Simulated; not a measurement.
A relaxed structure of AlN. Space group Fm-3m (No. 225), rock salt type. Computed with PBE (plane waves to 420 eV, PAW, scalar-relativistic).

```xyz
2
Lattice="0.0000 2.0349 2.0349 2.0349 0.0000 2.0349 2.0349 2.0349 0.0000" Properties=species:S:1:pos:R:3 pbc="T T T"
Al     2.0349     2.0349     2.0349
N      0.0000     0.0000     0.0000
```

| Quantity | Value |
|---|---|
| Volume per atom | 8.43 Å³ |
| Band gap | 4.44 eV, indirect (valence top at Γ, conduction bottom at X) (no spin-orbit coupling) |
| Smallest direct gap | 5.39 eV at Γ |
| Shortest distances | Al–N 2.03 Å; Al–Al 2.88 Å; N–N 2.88 Å |
| k-mesh | 14×14×14 |

No spin polarisation in the result.

The run could not lose the symmetry of its start; a randomly shaken copy of 4 atoms returns to this structure.

The relaxed structure has the type that AlN is known to take under pressure; here it was relaxed at zero pressure, from a generated start.
